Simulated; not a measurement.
Starting cell, Ca$_{3}$SnO (anti-perovskite):

```
Ca3SnO
1.0
    9.41156     0.00000     0.00000
    0.00000     4.70578     0.00000
    0.00000     0.00000     4.70578
Ca Sn O
6 2 2
Cartesian
  2.35289   0.00000   2.35289
  7.05867   0.00000   2.35289
  0.00000   2.35289   2.35289
  4.70578   2.35289   2.35289
  2.35289   2.35289   0.00000
  7.05867   2.35289   0.00000
  0.00000   0.00000   0.00000
  4.70578   0.00000   0.00000
  2.35289   2.35289   2.35289
  7.05867   2.35289   2.35289
```

The atoms are displaced by Q × the pattern below (from a DFPT mode at X = (0.5, 0.0, 0.0), largest move 1; Q in Å), at fixed cell. It is one choice among 2 degenerate patterns. (q is in reciprocal vectors of the primitive cell; the cell shown is doubled to hold the pattern.)

| atom | x | y | z |
|---|---|---|---|
| Ca1 | 0.000 | 0.000 | 1.000 |
| Ca2 | 0.000 | 0.000 | -1.000 |
| Ca5 | 0.000 | 0.000 | 0.580 |
| Ca6 | 0.000 | 0.000 | -0.580 |
| O9 | 0.000 | 0.000 | 0.455 |
| O10 | 0.000 | 0.000 | -0.455 |

Atoms not listed stay in place.

Level of theory: LDA (plane waves to 420 eV, PAW, scalar-relativistic). k mesh 5×10×10 (Γ-centred), Fermi-Dirac smearing 0.05 eV. The energy includes the smearing's −TS. With partly filled bands, energies and forces of such displacements shift with the k mesh and the smearing. At this level the bands of Ca3SnO touch or barely overlap. Ca3SnO was relaxed with its symmetry unable to fall. The zero of ΔE is the undisplaced structure.

| Q (Å) | ΔE (meV/cell) |
|---|---|
| -0.100 | 29.6 |
| -0.067 | 13.2 |
| -0.033 | 3.3 |
| 0.000 | 0.0 |
| 0.033 | 3.3 |
| 0.067 | 13.2 |
| 0.100 | 29.6 |

Which DFPT wavenumber at X = (0.5, 0.0, 0.0) belongs to this mode?
A. 192 cm⁻¹
B. 403 cm⁻¹
C. 317 cm⁻¹
D. 119 cm⁻¹

D, 119 cm⁻¹. The curvature of the scan gives 119 cm⁻¹

(A displaced cell: forces are minus the slopes of the energy, force constants its curvatures, and phonons follow from these.)
